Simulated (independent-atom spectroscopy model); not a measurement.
Neutron scattering length density of NbMoW

Material: NbMoW, density 12.466 g/cm³ (from a DFT-relaxed cell). Computed from tabulated neutron scattering lengths and cross sections; absorption goes as the wavelength, and magnetic scattering is left out.

Wavelength 10 Å.

| Property | Result |
| --- | --- |
| Scattering length density | 3.73 × 10⁻⁶ Å⁻² |
| Critical q | 0.0137 Å⁻¹ |
| Absorption coefficient | 2.46 cm⁻¹ |
| Incoherent coefficient | 0.0337 cm⁻¹ |
| N × coherent cross section (no crystal structure) | 0.300 cm⁻¹ |
| 1/e length, absorption and incoherent | 4.02 mm |
| X-ray scattering length density at Cu Kα (rₑNΣf₁, Henke) | 86.2 × 10⁻⁶ Å⁻² |
